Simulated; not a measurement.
SrTiO$_{3}$:
Space group I4/mcm (No. 140); a = b = 5.519 Å, c = 7.828 Å, α = β = γ = 90.00°

```tsv
atom	site	symmetry	x	y	z
Sr	4b	-42m	0.0000	0.5000	0.2500
Ti	4c	4/m..	0.0000	0.0000	0.0000
O	8h	m.2m	0.2332	0.2668	0.0000
O	4a	422	0.0000	0.0000	0.2500
```
(The calculation used a cell of 10 atoms; values per cell refer to that cell.)

Relaxed with r²SCAN.

Problem. Decompose the optical modes at the zone centre into irreducible representations, and say which are infrared and Raman allowed.

Solution. Point group 4/mmm: Γ_opt = A1g + A1u + 2A2g + 3A2u + B1g + B1u + 2B2g + 3Eg + 5Eu. Infrared: A2u, Eu. Raman: A1g, B1g, B2g, Eg.

Problem. Assign frequencies (DFPT, r²SCAN (plane waves, PAW); without the LO–TO term).

Solution. Eu 86i, A2u 85i, Eg 26, A1g 89, Eg 139, B2g 142, Eu 163, A2u 167, Eu 256, B1u 261, A1u 432, Eu 433, B2g 444, Eg 445, A2g 470, B1g 474, Eu 530, A2u 532, A2g 835 cm⁻¹.

Subscripts of B labels follow the axes of the standard setting.

The workflow started from a Materials Project entry (that database holds measured and hypothetical structures alike); the Crystallography Open Database files this formula in space group No. 140, but the cells were not matched. It is not the phase usual at ambient conditions (space group No. 221). The cell was relaxed with r²SCAN under the symmetry of its start. At this level the phase is dynamically unstable (imaginary phonons). The run is not spin-polarised.

Potentials: the earlier of the program's two PAW sets.
